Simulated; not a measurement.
Formation energies at 0 K from r²SCAN in a plane-wave PAW code, against the elements in the same set-up, with no fitted corrections:

```json
[
 {"phase": "ScGa3, Cu3Au type", "ΔH_f (eV/atom)": "-0.525"},
 {"phase": "ScGa, Cmcm (Sc on 4c, Ga on 4c)", "ΔH_f (eV/atom)": "-0.703"}
]
```

Problem. Is ScGa2, Imma (Ga on 8h, Sc on 4e) stable against these phases and the elements? Estimate its formation energy too.

Solution. Its ΔH_f is -0.639 eV/atom. The lowest competing mixture is 0.67 ScGa3 + 0.33 ScGa (fractions of atoms) at -0.584 eV/atom, so it lies 55 meV/atom below it and is stable within this set. The full set behind this holds at least three quarters of the ordered compounds of these elements in the selection from the Crystallography Open Database that was checked; others could change the result.

Standing as an ambient phase not checked: ScGa2, Imma (Ga on 8h, Sc on 4e); ScGa3, Cu3Au type; ScGa, Cmcm (Sc on 4c, Ga on 4c). All cells were relaxed under the symmetry of their starts (and spin orders); stability against distortions was not tested throughout. Rows with no word on spin ran without spin polarisation. Scalar-relativistic: spin–orbit coupling is off unless named, which matters more the heavier the elements.

Potentials: the later of the program's two PAW sets.

Formation energies count from the lowest solids of the elements computed at the same level, not from gases.
